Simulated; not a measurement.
BeBr2:
```xyz
6
Lattice="-3.2551 5.9464 2.7938 3.2551 -5.9464 2.7938 3.2551 5.9464 -2.7938" Properties=species:S:1:pos:R:3 pbc="T T T"
Br     1.2010     1.2008     0.0000
Br     2.0541     4.7455     2.7938
Br     1.2010    -1.2008     2.7938
Br     2.0541     7.1472     0.0000
Be     0.0000     0.0000     1.3969
Be     0.0000     0.0000     4.1908
```

Relaxed with PBE. Special points in fractions of this cell's reciprocal vectors: Γ (0.000, 0.000, 0.000); X (0.500, -0.500, 0.500); F0 (0.325, -0.325, 0.675); Σ0 (-0.325, 0.325, 0.325); Λ0 (0.305, 0.305, -0.305); G0 (0.695, -0.305, 0.305); R (0.000, 0.500, 0.000); W (0.250, 0.250, 0.250); S (0.500, 0.000, 0.000); T (0.000, 0.000, 0.500).

**Question.** List the band energies nearest the valence-band maximum at these points for PBE in a plane-wave PAW code.

**Answer.** In eV from the valence-band maximum; about four levels below and three above (degenerate sets whole), none deeper than 8.9 eV; points with the same levels are listed once.

```csv
k,below,above
Γ,-0.57 -0.48 -0.47 -0.09,5.16 5.98 6.94
X,-0.97 -0.66 -0.59 -0.05,6.12 6.34 6.49
F0,-0.81 -0.70 -0.67 -0.01,6.16 6.61 6.82
Λ0,-0.88 -0.51 -0.29 -0.25,5.92 6.72 6.93
R,-0.55 -0.55 -0.26 -0.26,6.38 6.38 6.95 6.95
W,-0.56 -0.56 -0.26 -0.26,6.45 6.45 6.78 6.78
S,-0.71 -0.71 -0.21 -0.21,6.28 6.28 7.29 7.29
T,-0.95 -0.66 -0.60 0.00,6.38 6.48 6.80
```

Space group Ibam. The workflow started from an entry of the Crystallography Open Database (COD). Its standing as an ambient phase is unchecked. The PBE relaxation kept the symmetry of its start; its stability against distortions is not shown here. The volume lies over 15 % above that of the usual cell of this phase: another minimum, or an error of the functional. A crystal of weakly bound chains computed without a dispersion correction: the cell and the soft elastic constants depend strongly on that. Scalar-relativistic: spin–orbit coupling is off unless named, which matters more the heavier the elements.

Potentials: the later of the program's two PAW sets.
